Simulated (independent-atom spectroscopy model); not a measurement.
## Microprobe k-ratios of KAsO₃

Material: KAsO₃, density 3.069 g/cm³ (from a DFT-relaxed cell). Simulated microprobe data: single-scattering Monte Carlo (8000 tracks, Dirac elastic cross sections, Joy-Luo stopping), k-ratios against notional pure-element standards, absorption on the way out, no fluorescence or Coster-Kronig feeding. H to Be give no line. Absorption of lines under 1 keV comes from tables that are poor there, so their k-ratios are uncertain by tens of per cent; lines near an edge of the matrix are ill-defined too.

Beam 15 keV at normal incidence, take-off angle 40°.

```tsv
line	mass share (%)	k-ratio	k / mass fraction	escaping fraction	mean depth (nm)
K Kα	24.1	0.227	0.94	0.89	530
As Lα	46.2	0.351	0.76	0.63	600
O Kα	29.6	0.0950	0.32	0.19	630
```

Run: 0.72 s of CPU time on 1 thread of Intel(R) Xeon(R) Processor @ 2.60GHz (shared host), peak memory 0.87 GiB. The time includes the standards where they had not yet been cached.
